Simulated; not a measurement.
BiClO:
```cif
data_Bi2Cl2O2
_chemical_formula_sum 'Bi2 Cl2 O2'
_space_group_name_H-M_alt 'P4/nmm :1'
_space_group_IT_number 129
_space_group_name_Hall 'P 4ab 2ab -1ab'
_cell_length_a 3.88862
_cell_length_b 3.88862
_cell_length_c 7.42689
_cell_angle_alpha 90.000
_cell_angle_beta 90.000
_cell_angle_gamma 90.000
loop_
_space_group_symop_operation_xyz
  'x, y, z'
  '-y+1/2, x+1/2, z'
  '-x, -y, z'
  'y+1/2, -x+1/2, z'
  'x+1/2, -y+1/2, -z'
  '-y, -x, -z'
  '-x+1/2, y+1/2, -z'
  'y, x, -z'
  '-x+1/2, -y+1/2, -z'
  'y, -x, -z'
  'x+1/2, y+1/2, -z'
  '-y, x, -z'
  '-x, y, z'
  'y+1/2, x+1/2, z'
  'x, -y, z'
  '-y+1/2, -x+1/2, z'
loop_
_atom_site_label
_atom_site_type_symbol
_atom_site_symmetry_multiplicity
_atom_site_Wyckoff_symbol
_atom_site_fract_x
_atom_site_fract_y
_atom_site_fract_z
_atom_site_occupancy
Bi1 Bi 2 c 0.50000 0.00000 0.16890 1
Cl1 Cl 2 c 0.00000 0.50000 0.34942 1
O1 O 2 a 0.00000 0.00000 0.00000 1
```

Relaxed at zero pressure with the unnamed program at the r²SCAN+D4 level (PAW).

Task: The volume is raised by 6 % and shape and atoms relax at that volume. What pressure results, and how do the axes share the change?

Result: -1.6 GPa; a 0.2 %, b 0.2 %, c 5.6 %; the energy rises by 7 meV/atom.

Task: The gap sampled on the k-mesh is 3.02 eV before. And after?

Result: 3.00 eV.

Task: Give the new structure.

Result: 
Space group P4/nmm, origin choice 1 (No. 129); a = b = 3.895 Å, c = 7.846 Å, α = β = γ = 90.00°

```
atom  site  symmetry       x       y       z
----  ----  --------  ------  ------  ------
Bi      2c       4mm  0.5000  0.0000  0.1604
Cl      2c       4mm  0.0000  0.5000  0.3359
O       2a      -4m2  0.0000  0.0000  0.0000
```

The phase is kept; no other phase was compared at this pressure.

The first step of the workflow began from a Materials Project structure, measured or hypothetical; the Crystallography Open Database files this formula in space group No. 129, but the cells were not matched. Its standing as an ambient phase is unchecked. Symmetry was held in the r²SCAN+D4 relaxation; whether a distortion lowers the energy is not shown. Scalar-relativistic: spin–orbit coupling is off unless named, which matters more the heavier the elements.

Potentials: the later of the program's two PAW sets.
